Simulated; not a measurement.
An input:

Input:
```yaml
crystal:
  lattice:
    - [0.0, 7.7306262937, 7.7306262937]
    - [7.7306262937, 0.0, 7.7306262937]
    - [7.7306262937, 7.7306262937, 0.0]
  atoms:
    - { symbol: Ge, position: [0.5, 0.5, 0.5] }
    - { symbol: Ge, position: [0.75, 0.75, 0.75] }
    - { symbol: Ge, position: [0.4742738906, 0.8419087031, 0.8419087031] }
    - { symbol: Ge, position: [0.4080912969, 0.4080912969, 0.7757261094] }
    - { symbol: Ge, position: [0.8419087031, 0.4742738906, 0.8419087031] }
    - { symbol: Ge, position: [0.4080912969, 0.4080912969, 0.4080912969] }
    - { symbol: Ge, position: [0.8419087031, 0.8419087031, 0.8419087031] }
    - { symbol: Ge, position: [0.4080912969, 0.7757261094, 0.4080912969] }
    - { symbol: Ge, position: [0.8419087031, 0.8419087031, 0.4742738906] }
    - { symbol: Ge, position: [0.7757261094, 0.4080912969, 0.4080912969] }
    - { symbol: Ge, position: [0.3896208197, 0.9953056352, 0.9953056352] }
    - { symbol: Ge, position: [0.6302320901, 0.2546943648, 0.8603791803] }
    - { symbol: Ge, position: [0.9953056352, 0.3896208197, 0.6197679099] }
    - { symbol: Ge, position: [0.2546943648, 0.6302320901, 0.2546943648] }
    - { symbol: Ge, position: [0.6197679099, 0.9953056352, 0.9953056352] }
    - { symbol: Ge, position: [0.2546943648, 0.8603791803, 0.2546943648] }
    - { symbol: Ge, position: [0.9953056352, 0.6197679099, 0.3896208197] }
    - { symbol: Ge, position: [0.8603791803, 0.2546943648, 0.6302320901] }
    - { symbol: Ge, position: [0.9953056352, 0.3896208197, 0.9953056352] }
    - { symbol: Ge, position: [0.8603791803, 0.6302320901, 0.2546943648] }
    - { symbol: Ge, position: [0.6197679099, 0.9953056352, 0.3896208197] }
    - { symbol: Ge, position: [0.2546943648, 0.2546943648, 0.6302320901] }
    - { symbol: Ge, position: [0.9953056352, 0.6197679099, 0.9953056352] }
    - { symbol: Ge, position: [0.2546943648, 0.2546943648, 0.8603791803] }
    - { symbol: Ge, position: [0.3896208197, 0.9953056352, 0.6197679099] }
    - { symbol: Ge, position: [0.6302320901, 0.8603791803, 0.2546943648] }
    - { symbol: Ge, position: [0.9953056352, 0.9953056352, 0.3896208197] }
    - { symbol: Ge, position: [0.2546943648, 0.8603791803, 0.6302320901] }
    - { symbol: Ge, position: [0.3896208197, 0.6197679099, 0.9953056352] }
    - { symbol: Ge, position: [0.6302320901, 0.2546943648, 0.2546943648] }
    - { symbol: Ge, position: [0.9953056352, 0.9953056352, 0.6197679099] }
    - { symbol: Ge, position: [0.8603791803, 0.2546943648, 0.2546943648] }
    - { symbol: Ge, position: [0.6197679099, 0.3896208197, 0.9953056352] }
    - { symbol: Ge, position: [0.2546943648, 0.6302320901, 0.8603791803] }
kpoints:
  mp_grid: { grid: [3, 3, 3] }
basis: { xc_grid: 2 }
hamiltonian:
  xc: pbe
  pseudopotentials: { paw: { folder: ./paw }, kind: paw }
scf:
  occupations: { method: gaussian, width: 0.01 }
relax:
  f_tol: 0.01
  max_steps: 60
  cell: { stress_tol: 0.008 }
output: { eigenvalues: true }
```

Q: How many symmetry operations and irreducible k-points will the run report?

A: 48 operations, 4 of 27 k-points.

Q: With a cutoff of 420 eV, how many plane waves at Γ?

A: 18149.

It took around 3 core-minutes (rough) on shared server cores.

Space group Fd-3m. The workflow started from a Materials Project entry (that database holds measured and hypothetical structures alike). Its sites differ from those of the usual phase in this space group: another stacking or structure type. The cell was relaxed with PBE under the symmetry of its start; whether a distortion lowers the energy is not shown.

Potentials: the earlier of the program's two PAW sets.

The program is a plane-wave DFT code.
